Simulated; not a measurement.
A starting guess for GeMo2C:

```yaml
crystal:
  lattice:
    - [3.04755, 0.00000, 0.00000]
    - [-1.52378, 2.63926, 0.00000]
    - [0.00000, 0.00000, 13.14887]
  atoms:
    - { symbol: Ge, position: [0.66667, 0.33333, 0.25000] }
    - { symbol: Ge, position: [0.33333, 0.66667, 0.75000] }
    - { symbol: Mo, position: [0.66667, 0.33333, 0.91065] }
    - { symbol: Mo, position: [0.33333, 0.66667, 0.08935] }
    - { symbol: Mo, position: [0.33333, 0.66667, 0.41065] }
    - { symbol: Mo, position: [0.66667, 0.33333, 0.58935] }
    - { symbol: C, position: [0.00000, 0.00000, 0.00000] }
    - { symbol: C, position: [0.00000, 0.00000, 0.50000] }
```

### Question
What pressure and largest force component does DFT-PBE with PAW potentials find here?

### Answer
2.9 GPa and 0.12 eV/Å.

### Question
Cell and atoms are relaxed under the start's symmetry. What changes?

### Answer
The volume grows by 1.4 % and the energy changes by -20 meV/atom; space group P6_3/mmc. Structure at the end of this first relaxation, on a coarse k-mesh:
```yaml
crystal:
  lattice:
    - [3.12919, 0.00000, 0.00000]
    - [-1.56460, 2.70996, 0.00000]
    - [0.00000, 0.00000, 12.64274]
  atoms:
    - { symbol: Ge, position: [0.66667, 0.33333, 0.25000] }
    - { symbol: Ge, position: [0.33333, 0.66667, 0.75000] }
    - { symbol: Mo, position: [0.66667, 0.33333, 0.91041] }
    - { symbol: Mo, position: [0.33333, 0.66667, 0.08959] }
    - { symbol: Mo, position: [0.33333, 0.66667, 0.41041] }
    - { symbol: Mo, position: [0.66667, 0.33333, 0.58959] }
    - { symbol: C, position: [0.00000, 0.00000, 0.00000] }
    - { symbol: C, position: [0.00000, 0.00000, 0.50000] }
```

The start of the workflow was typed in or built on a structure type; neither database checked (COD, Materials Project) lists it. Whether it is the stable phase at ambient conditions was not checked. The PBE relaxation kept the symmetry of its start; its stability against distortions is not shown here. No spin polarisation was allowed.

Potentials: the earlier of the program's two PAW sets.
